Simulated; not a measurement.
How the vibrations of BePd change with volume

All numbers below come from DFT PBEsol, scalar-relativistic, plane waves, PAW. Settings: 420 eV plane-wave cutoff, Γ-centred 14×14×14 mesh, Fermi-Dirac smearing of 0.15 eV. No spin polarisation. Phonons by linear response, acoustic sum rule imposed.

Equilibrium structure at this level:
Space group Pm-3m (No. 221). a = 2.799 Å, b = 2.799 Å, c = 2.799 Å, α = 90.00°, β = 90.00°, γ = 90.00°
```json
{"atom": "Be", "site": "1a", "symmetry": "m-3m", "x": "0.0000", "y": "0.0000", "z": "0.0000"}
{"atom": "Pd", "site": "1b", "symmetry": "m-3m", "x": "0.5000", "y": "0.5000", "z": "0.5000"}
```

In a metal, frequencies depend on the k mesh and the smearing, soft modes most.


Question: Give the optical frequencies at Γ (cm⁻¹) at the three volumes and the mode Grüneisen parameters.

Answer:
```csv
0.98 V,V,1.02 V,γ,degeneracy
396,380,364,2.13,3
```

Question: What pressures hold the two strained cells, and what bulk modulus follows?

Answer: 4.03 GPa at 0.98 V and -3.61 GPa at 1.02 V, so B = −dP/d ln V ≈ 191 GPa.

Wall times, where recorded: PBEsol single point (2 runs, 2 atoms), 2.3 to 3 s each; PBEsol cell relaxation (2 atoms), 9.9 s; PBEsol phonon run (3 runs), 24 to 25 s each. They ran on one thread of Arm Neoverse V1. The times give a sense of scale, and aren't a controlled comparison. The hosts were shared, and the program was a development build.
